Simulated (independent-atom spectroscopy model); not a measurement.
Model calculation of the angle-resolved photoelectron peak ratio of a uniform film on a substrate, with effective attenuation lengths from TPP-2M inelastic mean free paths (nominal band gaps) corrected for elastic scattering by the single-scattering albedo, Dirac-Hartree-Slater cross sections, magic-angle geometry in the dipole approximation. Angles are from the surface normal. Film WSe₂ (9.12 g/cm³) on Si (2.33 g/cm³), photon energy 1253.6 eV, peaks W 4d5/2 (film) and Si 2s (substrate).

Attenuation lengths: 1.44 nm for the film peak in the film, 1.55 nm for the substrate peak in the film and 2.33 nm in the substrate.

Question: The model is R = R∞·[1 − exp(−d/(L_f cos θ))]/exp(−d/(L_s cos θ)), with L_f and L_s the lengths of the film and substrate peaks in the film, and R∞ = 1.860 the ratio of the two bulk signals. How thick is the film?

| emission angle (°) | film/substrate ratio |
| --- | --- |
| 0 | 12.1 |
| 10 | 12.5 |
| 20 | 14.0 |
| 30 | 17.1 |
| 40 | 23.6 |
| 45 | 29.7 |
| 50 | 39.9 |
| 55 | 58.8 |

Answer: d = 3.1 nm. At normal emission 1 − exp(−d/L_f) = 0.883 and exp(−d/L_s) = 0.136, which gives R ≈ 12.1.
